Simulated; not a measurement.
Method: DFT PBE, scalar-relativistic, plane waves, PAW. No spin polarisation.

A search for Sr2Pb3WC2 relaxed 21 candidates briefly (structure types from databases with the species swapped and random cells on Wyckoff sites, of up to 8 atoms) and refined the best few, then tested the leader with random kicks and phonons.

Energies over the elements count from the elements' standard structures at the same level, with no fitted energy shifts.

Problem. What is the best cell found for Sr2Pb3WC2?

Solution. Space group Pm (No. 6), monoclinic, a = 5.360 Å, b = 5.286 Å, c = 7.858 Å, β = 102.8°. Around Sr on its first site lie 2 C at 2.79 Å, 4 Pb at 3.44–3.46 Å, 2 W at 3.62 Å, 2 Pb at 3.77 Å and 2 Sr at 4.19–4.28 Å; around Sr on its second site lie 2 C at 2.88 Å, 2 C at 3.15 Å, 2 Pb at 3.44 Å, 4 Pb at 3.81–3.93 Å, 2 W at 3.85 Å, 2 Pb at 4.16 Å and 2 Sr at 4.19–4.28 Å; Pb on its first site is surrounded by 3 Pb at 3.10–3.19 Å, 1 W at 3.26 Å and 2 Sr at 3.46 Å; W is surrounded by 2 C at 2.04 Å, 3 Pb at 2.69–2.90 Å, 1 Pb at 3.26 Å, 2 C at 3.33 Å, 2 Sr at 3.62 Å and 2 Sr at 3.85 Å; around C lie 1 C at 1.31 Å, 1 W at 2.04 Å, 2 Sr at 2.79–2.88 Å, 1 Sr at 3.15 Å, 2 Pb at 3.21–3.33 Å and 1 W at 3.33 Å; 2 more sites not described. It came from a random cell (P-62m), after a further fall when its atoms were moved at random. Its energy over the elements is +0.12 eV/atom, and it has no gap on the mesh. Its phonons show no imaginary mode at Γ, the only point computed.

```cif
data_structure
_symmetry_space_group_name_H-M 'P 1'
_symmetry_Int_Tables_number 1
_cell_length_a 5.3598
_cell_length_b 5.2855
_cell_length_c 7.8584
_cell_angle_alpha 90.000
_cell_angle_beta 102.821
_cell_angle_gamma 90.000
_cell_volume 217.07
loop_
_atom_site_label
_atom_site_type_symbol
_atom_site_fract_x
_atom_site_fract_y
_atom_site_fract_z
_atom_site_occupancy
Sr1 Sr 0.22729 0.00000 0.72900 1
Sr2 Sr 0.73433 0.00000 0.21901 1
Pb1 Pb 0.81356 0.50000 0.59654 1
Pb2 Pb 0.57911 0.50000 0.93573 1
Pb3 Pb 0.24160 0.50000 0.38868 1
W1 W 0.09419 0.50000 0.01012 1
C1 C 0.15493 0.12347 0.06042 1
C2 C 0.15493 0.87653 0.06042 1
```

It is the lowest found for this formula, but the separate elements lie lower; larger cells weren't tried. These runs have no spin–orbit coupling, which can matter for Pb and W. The reference form of C is held partly by dispersion forces, which this level lacks. The runs of the search kept here took about 190 CPU minutes on Intel(R) Xeon(R) 6975P-C (Granite Rapids), a shared host. Some candidate types were left out of the draw beforehand, so a known form may be missing.
